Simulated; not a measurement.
CmAs in the rocksalt structure

The computed numbers are results of PBE+U (U_eff = 4 eV on Cm 5f) with spin–orbit coupling (two-component spinors) in a plane-wave PAW code at 420 eV, Γ-centred 8×8×8 mesh, 0.05 eV Gaussian smearing. The datasets are the program's generated set soft_2.

```
Cm As
1.0
     0.00000    2.97057    2.97057
     2.97057    0.00000    2.97057
     2.97057    2.97057    0.00000
Cm As
1 1
Direct
  0.50000 0.50000 0.50000
  0.00000 0.00000 0.00000
```

The start was a prototype's sites filled with these elements; the Crystallography Open Database holds the compound in this structure.

Magnetic state: ferromagnetic, site spin moments Cm 5.96; As -0.07 μB, along [001] (Cartesian), which lowers the symmetry.

The run above is the reference. The same cell was run again with other input settings; several of them aren't fit for production, so the rows show the settings' effect and aren't properties of the material.

| keys changed | outcome | ΔE (meV/atom) | P (GPa) | gap on the mesh (eV) | cell moment (μB) | largest force component (eV/Å) | SCF iterations | rough core-seconds | new warnings |
| --- | --- | --- | --- | --- | --- | --- | --- | --- | --- |
| none (reference) | converged | 0.0 | 0.0 | metal | 6.69 | 0.000 | – | – | – |
| hamiltonian.xc: "pbe" → "pbesol"; scf.eigensolver.kind: "davidson"; basis.precision: "f64" | converged | – | -3.7 | metal | 6.66 | 0.000 | 24 | 270 | – |
| accuracy: "medium"; scf.eigensolver.kind: "davidson"; basis.precision: "f64" | converged | 0.0 | 0.0 | metal | 6.69 | 0.000 | 23 | 270 | – |
| scf.n_extra_bands: 32; scf.eigensolver.kind: "davidson"; basis.precision: "f64" | converged | 0.0 | 0.0 | metal | 6.69 | 0.000 | 21 | 240 | – |

These changes also left energy (to 0.1 meV/atom), pressure, gap, moment and forces as in the reference: scf.initial_density.chi_scale: 0.1.

ΔE is the energy with the smearing extrapolated to zero. It is left out where the change alters the Hamiltonian or the spin treatment. The varied runs start from atomic densities (corrected by the program's trained start where that serves), with the default search for lower states unless a row changes it, while the reference went on from a saved state, so a magnet may end in another state whatever the setting.

(1) What happens with these changes: scf.occupations.method: "gaussian" → "fermi_dirac"; scf.occupations.width: 0.05 → 0.3; hamiltonian.xc: "pbe" → "lda"?

Answer:

(1) outcome converged, P (GPa) -5.9, gap on the mesh (eV) metal, cell moment (μB) 6.62, largest force component (eV/Å) 0.000, SCF iterations 15, rough core-seconds 130.

2 further runs (cut off, refused for memory, with changed atoms or starts, or in doubt) are left out.

Of the reference: With a Hubbard U or exact exchange the result depends on the state in which the open shell ends, and a lower one can't be excluded. Site moments are of spin, integrated over Gaussian weights of 0.5 Å, which gives about a tenth less on f atoms than spheres do. Only parallel moments were tried, so the real magnetic order may be another.

Hardware for the timed run behind this: 4 threads of Arm Neoverse V1. The host was shared, and the program was a development build.
